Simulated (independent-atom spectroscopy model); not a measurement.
Calculated for a thin film: kinematic factor at the mean atomic weight, Rutherford cross section in the laboratory frame with L'Ecuyer screening, area = atoms × cross section. Energy loss, isotope splitting and nuclear resonances are left out, resolution is ideal, and atoms about as light as the ion give no peak. Conditions: 1.5 MeV ⁴He ions, scattering angle 170°.

**Question.** Every element of the compound shows at least one peak. Which elements are present, and in what ratio?

```
energy (keV)  relative intensity
         320                0.78
        1097                10.9
        1145               100.0
```

In this model the signal per atom, relative to the largest, is 0.0260 for the peak at 320, 0.724 for the peak at 1097, 1.00 for the peak at 1145.

**Answer.** V₃Co₂₀B₆. Assignments: 320 B, 1097 V, 1145 Co. Intensity over signal per atom gives B 0.78/0.0260 ≈ 30, V 10.9/0.724 ≈ 15, Co 100.0/1.00 ≈ 100, in the ratio 6 : 3 : 20.
